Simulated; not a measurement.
TaSb2 and its competing phases

Theory: DFT PBE, scalar-relativistic, plane waves, PAW. Settings: cutoff 420 eV, Γ-centred meshes spaced at most about 0.3 Å⁻¹, and about 0.25 Å⁻¹ or finer for metals (2π included), Gaussian smearing. No spin polarisation.

Formation energies are uncorrected and refer to the elements' standard structures at the same level.

All energies are static (0 K, no zero-point motion). These runs have no spin–orbit coupling, which can matter for Sb and Ta.

The competitors are the elements and 4 reference phases of this chemical system (from databases or known types: Ta3Sb, Ta5Sb4, TaSb, TaSb2), relaxed at the same level; other known phases may be missing.

The candidate was reached from: SmSb2 type. Only a and b repeat, and vacuum parts the sheet from its images along c.

```
CELL_PARAMETERS angstrom
3.28401 0.00000 0.00000
-1.64201 2.84404 0.00000
0.00000 0.00000 32.63448
ATOMIC_POSITIONS crystal
Ta 0.00000 0.00000 0.27578
Sb 0.33333 0.66667 0.20813
Sb 0.66667 0.33333 0.34343
```

Question: Is it stable, and against what?

Answer: Not the lowest form: another structure of the same formula lies lower. Its formation energy is 0.105 eV/atom. The lowest competing phase at this composition is this:

```tsv
phase	space group	source	share of atoms	ΔE_f (eV/atom)
TaSb2	C2/m (No. 12)	Materials Project	1.0000	-0.142
```

The candidate lies 0.25 eV/atom above this phase. The rivals are bulk phases, so the margin includes the cost of making a free sheet.
